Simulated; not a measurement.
A starting guess for HfSi$_{2}$:

```
CELL_PARAMETERS angstrom
      4.16376     0.00000     0.00000
     -2.08188     3.60592     0.00000
      0.00000     0.00000     4.50836
ATOMIC_POSITIONS crystal
  Hf 0.00000 0.00000 0.00000
  Si 0.33333 0.66667 0.50000
  Si 0.66667 0.33333 0.50000
```

### Question
What pressure does PBE in a plane-wave PAW code find here?

### Answer
-16.5 GPa.

### Question
Cell and atoms are relaxed under the start's symmetry. What changes?

### Answer
The volume shrinks by 26.6 % and the energy changes by -591 meV/atom; space group P6/mmm. Structure at the end of this first relaxation, on a coarse k-mesh:
```
CELL_PARAMETERS angstrom
      4.06237     0.00000     0.00000
     -2.03118     3.51811     0.00000
      0.00000     0.00000     3.47652
ATOMIC_POSITIONS crystal
  Hf 0.00000 0.00000 0.00000
  Si 0.33333 0.66667 0.50000
  Si 0.66667 0.33333 0.50000
```

A made-up cell: these elements were put on the sites of a structure type; neither database checked (COD, Materials Project) lists it. COD files the formula under space group No. 63, so this cell is another polymorph or a model. Whether it is the stable phase at ambient conditions was not checked. Symmetry was held in the PBE relaxation; its stability against distortions is not shown here. The run is not spin-polarised. Scalar-relativistic: spin–orbit coupling is off unless named, which matters more the heavier the elements.

Potentials: the earlier of the program's two PAW sets.
